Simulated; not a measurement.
Elastic constants of SrMg at 10 GPa (stress–strain coefficients): input and output

The calculation used DFT PBEsol, scalar-relativistic, plane waves, PAW.

Launched with:
```bash
dft run input.yaml --threads 1 --pin off --max-ram 3072MiB --backend cpu --events-out ev --progress --plain --runs-dir out
```

Input (bare energies are in eV):
```yaml
crystal:
  lattice:
    - [3.7584925409, 0.0, 0.0]
    - [0.0, 3.7584925409, 0.0]
    - [0.0, 0.0, 3.7584925409]
  atoms:
    - { symbol: Sr, position: [0.5, 0.5, 0.5] }
    - { symbol: Mg, position: [0.0, 0.0, 0.0] }
basis:
  ecutwfc: 420
kpoints:
  mp_grid: { grid: [12, 12, 12] }
hamiltonian:
  xc: pbesol
scf:
  occupations: { method: fermi_dirac, width: 0.15 }
output:
  forces: true
  stress: true
  eigenvalues: true
elastic:
  mode: relaxed_ion
  amplitude: 0.005
```

From the output:
```
--- Elastic constants: 2 strain directions × 4 members + reference (group order 48) ---
  dense FFT box of the reference and of every strained cell: 27×27×27
  strains applied: 11, 23; error gains: componentwise 1.00 (the most a stress slope's error grows in a printed constant), spectral 1.73 (1 for all six strains in a standard setting)
  C = ∂σ_k/∂η_j (tension-positive GPa; Voigt order 11 22 33 23 13 12):
        60.058     48.465     48.465     -0.000     -0.000     -0.000
        48.465     60.058     48.465     -0.000     -0.000     -0.000
        48.465     48.465     60.058     -0.000     -0.000     -0.000
        -0.000      0.000     -0.000     39.667      0.000     -0.000
         0.000     -0.000     -0.000      0.000     39.667      0.000
         0.000     -0.000      0.000      0.000     -0.000     39.667
  reference stress σ⁰ (GPa):     -9.986     -9.986     -9.986     -0.000     -0.000     -0.000
  C* (energy form; C + prestress term) asymmetry max|C*_kj − C*_jk| = 2.842e-14 GPa — a small one proves nothing (zero by symmetry where the batch's group is 432, −43m or m−3m); a large one is finite-difference/SCF noise where every solve ...
  moduli (Voigt/Reuss/Hill, GPa): K = 52.33/52.33/52.33   G = 26.12/11.89/19.00   E = 50.85   ν = 0.338
  mechanically stable: yes (min eigenvalue of sym C = 11.59 GPa)
  strain η (Voigt 11):  stress-route row diagonal C_11 = 60.06 GPa, energy-path curvature d²(F+E_count+ΔE)/dδ²/Ω₀ = 60.06 GPa
    cells at ±δ against ±2δ: C11 60.06 and 60.08 GPa, apart by 0.03 % of the column's largest entry
         δ    σ_11 (GPa) F (eV) n_scf n_hpsi n_pw
    -1.000e-2     -10.5977       -5403.9804154       8   59545   1064   relax 0 steps, max|allowed force component| 1.73e-31 eV/Å
    -5.000e-3     -10.2887       -5403.9977180       3   46551   1064   relax 0 steps, max|allowed force component| 9.86e-32 eV/Å
     5.000e-3      -9.6881       -5404.0308115       4   47562   1064   relax 0 steps, max|allowed force component| 3.45e-31 eV/Å
     1.000e-2      -9.3960       -5404.0466210       6   50413   1068   relax 0 steps, max|allowed force component| 8.87e-31 eV/Å
  strain η (Voigt 23):  stress-route row diagonal C_44 = 39.67 GPa, energy-path curvature d²(F+E_count+ΔE)/dδ²/Ω₀ = 44.66 GPa
    cells at ±δ against ±2δ: C44 39.67 and 39.67 GPa, apart by 0.00 % of the column's largest entry
         δ    σ_23 (GPa) F (eV) n_scf n_hpsi n_pw
    -1.000e-2      -0.3967       -5404.0137736       8   89767   1064   relax 0 steps, max|allowed force component| 9.86e-31 eV/Å
    -5.000e-3      -0.1983       -5404.0143288       4   70519   1064   relax 0 steps, max|allowed force component| 1.97e-30 eV/Å
     5.000e-3       0.1983       -5404.0143288       4   69634   1064   relax 0 steps, max|allowed force component| 1.23e-32 eV/Å
     1.000e-2       0.3967       -5404.0137736       5   73612   1064   relax 0 steps, max|allowed force component| 6.90e-31 eV/Å
```

Time: 67 s on 1 thread of Arm Neoverse V2 (shared host), peak memory 0.48 GiB.

In a metal, frequencies and elastic constants depend on the k mesh and the smearing, soft modes and shear constants most. Other phases may be more stable at this pressure.

The least eigenvalue is 11.6 GPa; in a metal on this mesh the verdict on stability isn't firm within about 20 GPa or a tenth of the bulk modulus.